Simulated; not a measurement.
KNbO₃:
```
CELL_PARAMETERS angstrom
      3.99265     0.00000     0.00000
      0.00000     3.99265     0.00000
      0.00000     0.00000     4.22304
ATOMIC_POSITIONS crystal
  Nb 0.50000 0.50000 0.49096
  O  0.50000 0.50000 0.05676
  K  0.00000 0.00000 0.00860
  O  0.50000 0.00000 0.54283
  O  0.00000 0.50000 0.54283
```

PBE in a plane-wave PAW code gives a gap of 1.60 eV without spin–orbit coupling, maximum at A, minimum at Γ.

Problem. What happens when spin–orbit coupling is switched on?

Solution. The gap falls by 0.01 eV, to 1.59 eV; maximum at A, minimum at Γ.

Problem. Give the electron effective mass with spin–orbit coupling.

Solution. 0.29, 0.29, 11 mₑ (principal values).

Space group P4mm. This is a known high-temperature phase of the composition, computed here at zero pressure and temperature. The PBE relaxation kept the symmetry of its start. At this level the phase is dynamically unstable (imaginary phonons). No spin polarisation was allowed.

Potentials: the later of the program's two PAW sets.
